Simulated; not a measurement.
Input:

Input:
```yaml
crystal:
  lattice:
    - [-2.1429137919, 2.1429137919, 4.9958384913]
    - [2.1429137919, -2.1429137919, 4.9958384913]
    - [2.1429137919, 2.1429137919, -4.9958384913]
  atoms:
    - { symbol: La, position: [0.9983016311, 0.9983016311, 0.0] }
    - { symbol: Si, position: [0.4196066403, 0.4196066403, 0.0] }
    - { symbol: Si, position: [0.2603204336, 0.7603204336, 0.5] }
    - { symbol: Si, position: [0.7603204336, 0.2603204336, 0.5] }
    - { symbol: Os, position: [0.6554508615, 0.6554508615, 0.0] }
kpoints:
  mp_grid: { grid: [13, 13, 13] }
  band_path:
    path:
      - [[0.0, 0.0, 0.0], [0.0, 0.0, 0.5], [0.25, 0.25, 0.25], [0.0, 0.5, 0.0], [0.0, 0.0, 0.0], [0.5, 0.5, -0.5], [0.2959973306, 0.7040026694, -0.2959973306]]  # Γ-X-P-N-Γ-M-S
      - [[-0.2959973306, 0.2959973306, 0.2959973306], [0.0, 0.0, 0.0]]  # S_0-Γ
      - [[0.0, 0.0, 0.5], [-0.0919946613, 0.0919946613, 0.5]]  # X-R
      - [[0.5, 0.5, -0.0919946613], [0.5, 0.5, -0.5]]  # G-M
    npoints: 12
hamiltonian:
  xc: r2scan
  pseudopotentials: { kind: paw }
scf:
  n_extra_bands: 10
  convergence: { dr2_threshold: 0.0000000001 }
  occupations: { method: gaussian, width: 0.05 }
checkpoint: { write: metal.run }
output:
  forces: true
  stress: true
  eigenvalues: true
  cutoff_correction: 700 eV
  dos:
    e_range: [-15.0, 12.0]
    de: 0.05
    nscf_kmesh: { grid: [20, 20, 20] }
    projected: { site_lists: { cell: [La, Os, Si] } }
```

Output (shortened):

```
La: projections on atomic orbitals take those of the free atom [Kr 4d10] 4f0 5s2 5p6 5d1 6s2, of charge +0.00 (hamiltonian.pseudopotentials.projection_atoms) …
Pseudopotential: La, paw, valence charge 11
Pseudopotential: Si, paw, valence charge 4
Pseudopotential: Os, paw, valence charge 16
Functional definition: r2SCAN
Crystal: 5 atoms, lattice volume = 91.765 Å³
Basis set: ecut = 500 eV, 2323 PW (Γ), exchange–correlation on 180×180×180 points (64 copies of the dense FFT grid, shifted against one another)
Bands: 30, of which v1, the nominal top of the filled ones, is band 20 counted from 1 (19 counted from 0)
Symmetry: 8 space group operations
Space group: I4mm (ITA 107), of the structure as read, at distance tolerance 4.5e-5 Å
k-points: 196 of 2197 (time reversal used)
SCF iter   1: F=—  HF=-19582.780874 eV  |F-HF|=—  |Δ(HF+E_count)|=         —  Δρ=1.12e-2  dr2=2.33e-1  dr2_τ=6.85e-2  ethr=1.77e-3  ⟨swp⟩=5.4  Hψ=26652  notcnv=0  defer=18
preconditioner: auto → Kerker (q_TF=auto, 2.366 Å⁻¹)
SCF iter   2: F=—  HF=-19582.853627 eV  |F-HF|=—  |Δ(HF+E_count)|=   7.28e-2  Δρ=4.78e-3  dr2=2.52e-2  dr2_τ=1.27e-2  ethr=5.99e-4  ⟨swp⟩=3.4  Hψ=11613  notcnv=0  defer=647
SCF iter   3: F=—  HF=-19582.854473 eV  |F-HF|=—  |Δ(HF+E_count)|=   8.46e-4  Δρ=2.67e-3  dr2=9.56e-3  dr2_τ=3.38e-4  ethr=6.45e-5  ⟨swp⟩=3.2  Hψ=9725  notcnv=0  defer=647
SCF iter   4: F=—  HF=-19582.854425 eV  |F-HF|=—  |Δ(HF+E_count)|=   4.76e-5  Δρ=5.74e-4  dr2=3.06e-4  dr2_τ=2.72e-5  ethr=2.45e-5  ⟨swp⟩=2.8  Hψ=9984  notcnv=0  defer=647
SCF iter   5: F=—  HF=-19582.854492 eV  |F-HF|=—  |Δ(HF+E_count)|=   6.62e-5  Δρ=1.46e-4  dr2=4.09e-5  dr2_τ=1.07e-6  ethr=7.85e-7  ⟨swp⟩=2.0  Hψ=9676  notcnv=0  defer=647
SCF iter   6: F=—  HF=-19582.854499 eV  |F-HF|=—  |Δ(HF+E_count)|=   7.14e-6  Δρ=4.03e-5  dr2=1.96e-6  dr2_τ=1.13e-7  ethr=1.05e-7  ⟨swp⟩=2.0  Hψ=8080  notcnv=0  defer=647
SCF iter   7: F=—  HF=-19582.854449 eV  |F-HF|=—  |Δ(HF+E_count)|=   4.97e-5  Δρ=9.36e-6  dr2=1.39e-7  dr2_τ=1.90e-9  ethr=5.03e-9  ⟨swp⟩=2.2  Hψ=8604  notcnv=0  defer=647
SCF iter   8: F=—  HF=-19582.854449 eV  |F-HF|=—  |Δ(HF+E_count)|=   2.91e-8  Δρ=2.47e-6  dr2=1.43e-8  dr2_τ=1.57e-10  ethr=3.56e-10  ⟨swp⟩=2.0  Hψ=8022  notcnv=0  defer=647
SCF iter  10: F=-19582.854449 eV  HF=-19582.854449 eV  |F-HF|=1.09e-11  |Δ(HF+E_count)|=  6.18e-11  Δρ=7.60e-8  dr2=9.08e-12  dr2_τ=3.89e-13  ethr=1.00e-12  ⟨swp⟩=10.0  Hψ=24540  notcnv=0
SCF 1 converged in 10 iterations: F = -19582.854449 eV  dr2 = 9.08e-12
NSCF: frozen V_eff on 112 k-points
NSCF: frozen V_eff on 641 k-points
SCF converged after 10 iterations
Free energy (F): -19582.854449 eV
Harris-Foulkes:  -19582.854449 eV  (|F-HF|=1.09e-11)
Internal energy: -19582.851870 eV  (E = F + TS)
E sigma→0 (E₀):  -19582.853160 eV
Entropy (-TS):   -0.002579 eV (-0.516 meV/atom)
Estimated correction to a cutoff of 700 eV: -0.005693 eV
Fermi energy:    12.926290 eV
--- Per-component energies (eV) ---
  E_band       = -211.812241
  E_kinetic    = 882.865946
  E_local      = -2091.178119  (includes V_loc(G=0)·N_el)
  E_nonlocal   = 166.566746
  E_hartree    = 857.097979
  E_xc         = -543.297151
  E_vxc        = -629.840613  (∫ρ·V_xc dr)
  E_paw        = -16035.286811  (= ΣΔE_a)
  E_vpaw       = -287.549238  (= ΣTr[D̂ρ^β])
  E_aug_tail   = -0.000144  (compensation charges beyond the density's cutoff)
  E_vtau       = 33.127128  (kinetic-family band-sum trace: ∫τ·v_τ [+ j·A + Jᵃ·Aᵃ] dr)
  E_ewald      = -2819.074516
  E_core_change = -0.545799  (= ΣΔE_core)
  E_smearing   = -0.002579  (= −TS)
  E_closure    = 0.000000  (closes the sum)
  Σ components = -19582.854449   (vs F -19582.854449, Δ=0.00e0)
  [band-id]    e_kinetic+e_local+e_nonlocal+2·e_hartree+e_vxc+e_vpaw+e_augmentation_tail+e_vtau = -211.812336   (vs E_band -211.812241, Δ=-9.51e-5)
--- Forces (eV/Å), atoms counted from 1 ---
  atom   1  La     0.00000000     0.00000000     0.00131810
  atom   2  Si     0.00000000     0.00000000     0.00192711
  atom   3  Si     0.00000000     0.00000000    -0.00081490
  atom   4  Si     0.00000000     0.00000000    -0.00081490
  atom   5  Os     0.00000000     0.00000000    -0.00161680
  max |Σ_I F_I| component: 1.38e-6 eV/Å
--- Stress (GPa, compression-positive) ---
        0.001775       0.000000       0.000000
        0.000000       0.001775       0.000000
        0.000000       0.000000       0.005615
  P = ⅓ Tr σ = 0.0031 GPa (0.031 kbar)
--- Band table (eV; the first three rows and the last of 196) ---
  k-point 0: bands = ["-74.3075", "-33.2184", "-33.2160", "-33.2160", "-20.3112", "-3.8478", "-3.6050", "-3.6050", "0.9284", "6.1381", "6.4516", "8.0785", "8.0785", "8.8725", "9.9839", "10.7398", "10.9297", "12.1844", "12.1844", "13.2898", "13.2898", …
  k-point 1: bands = ["-74.3075", "-33.2184", "-33.2163", "-33.2163", "-20.3091", "-3.8427", "-3.6358", "-3.6218", "1.0563", "6.1465", "6.2169", "7.8292", "8.2002", "9.1384", "10.2525", "10.6412", "10.8557", "12.2117", "12.3444", "12.6582", "13.2425", …
  k-point 2: bands = ["-74.3075", "-33.2183", "-33.2169", "-33.2169", "-20.3033", "-3.8317", "-3.7076", "-3.6681", "1.4121", "5.7363", "6.1149", "7.5742", "8.4611", "9.3641", "10.3342", "10.7257", "10.8389", "11.7429", "12.2534", "12.6214", "13.2377", …
  k-point 195: bands = ["-74.3075", "-33.2185", "-33.2163", "-33.2161", "-20.3074", "-4.0205", "-3.6343", "-3.6071", "2.0011", "4.5338", "6.0967", "8.4655", "8.5739", "8.7117", "10.7160", "10.7200", "10.9624", "11.3827", "13.2653", "13.9980", "14.1581", …
```

Cost: around 6 core-minutes (rough) on shared cores.

The workflow started from a Materials Project entry (that database holds measured and hypothetical structures alike); the Crystallography Open Database copy checked does not list it. Whether it is the stable phase at ambient conditions was not checked. The r²SCAN relaxation kept the symmetry of its start; whether a distortion lowers the energy is not shown. No spin polarisation was allowed. Scalar-relativistic: spin–orbit coupling is off unless named, which matters more the heavier the elements.

Potentials: the later of the program's two PAW sets.

The program is a plane-wave DFT code.
